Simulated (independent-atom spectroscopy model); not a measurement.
## EuMgGe: ion backscattering

Material: EuMgGe, density 5.646 g/cm³ (from a DFT-relaxed cell). Calculated for a thin film: kinematic factor at the mean atomic weight, Rutherford cross section in the laboratory frame with L'Ecuyer screening, area = atoms × cross section. Energy loss, isotope splitting and nuclear resonances are left out, resolution is ideal, and atoms about as light as the ion give no peak.

Conditions: 2 MeV ⁴He ions, scattering angle 160°.

```csv
energy (keV),assignment,relative intensity,kinematic factor,cross section (b/sr)
1049,Mg,3.5,0.5247,0.188
1615,Ge,25.9,0.8073,1.40
1806,Eu,100.0,0.9028,5.39
```

Problem. How do the shares of the listed intensity compare with the atomic fractions?

Solution. Eu: 77.3 % of the intensity, 33.3 % of the atoms; Ge: 20.0 % of the intensity, 33.3 % of the atoms; Mg: 2.7 % of the intensity, 33.3 % of the atoms. The Rutherford cross section grows roughly as Z².
